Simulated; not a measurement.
Phonons of a relaxed structure of Fe by density-functional perturbation theory (low response-accuracy setting, no LO–TO term) at Γ and zone-boundary points with q components 0 or ½ of the primitive reciprocal vectors. All values below come from PBEsol (plane waves to 420 eV, PAW, scalar-relativistic). Γ-centred k-mesh 22×22×12, Fermi–Dirac smearing 0.05 eV. The values are rounded to 5 cm⁻¹; in metals and narrow-gap cells they move by 10 % and more with mesh and smearing.

```
Fe
1.0
    2.42872     0.00000     0.00000
   -1.21436     2.10333     0.00000
    0.00000     0.00000     3.84119
Fe
2
Direct
  0.33333   0.66667   0.25000
  0.66667   0.33333   0.75000
```

Space group P6₃/mmc (No. 194), hcp (Mg type).

**Question.** Is this structure dynamically stable at those wavevectors?

**Answer.** No instability shows at these points (nothing beyond 15i cm⁻¹, the threshold used here). Other wavevectors were not sampled, so this does not prove stability.

**Question.** Give the phonon wavenumbers.

**Answer.** 
```tsv
q	wavenumbers (cm⁻¹; i marks imaginary)
Γ	0 (×3), 250 (×2), 340
M (½, 0, 0)	175, 230, 235, 280, 285, 290
A (0, 0, ½)	175 (×4), 280 (×2)
L (½, 0, ½)	215 (×2), 240 (×2), 335 (×2)
```

No spin polarisation in the result. A magnetic state may lie lower.

The relaxed structure has the type that Fe is known to take under pressure; here it was relaxed at zero pressure, from a generated start.
